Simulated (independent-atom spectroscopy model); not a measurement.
# Cu₂Cl₂O: ion backscattering

Material: Cu₂Cl₂O, density 4.09 g/cm³ (from a cell in the Crystallography Open Database). Simulated ion backscattering from a thin film (Rutherford cross sections with L'Ecuyer screening, mean atomic weights, no energy loss or resonances); ideal resolution, and atoms about as light as the ion give no peak.

Conditions: 0.1 MeV ¹H ions, scattering angle 150°.

| energy (keV) | assignment | relative intensity | kinematic factor | cross section (b/sr) |
| --- | --- | --- | --- | --- |
| 79.0 | O | 3.9 | 0.7903 | 9.38 |
| 89.9 | Cl | 35.1 | 0.8994 | 42.0 |
| 94.3 | Cu | 100.0 | 0.9426 | 120 |

Q: How do the shares of the listed intensity compare with the atomic fractions?

A: Cu: 71.9 % of the intensity, 40.0 % of the atoms; Cl: 25.3 % of the intensity, 40.0 % of the atoms; O: 2.8 % of the intensity, 20.0 % of the atoms. The Rutherford cross section grows roughly as Z².
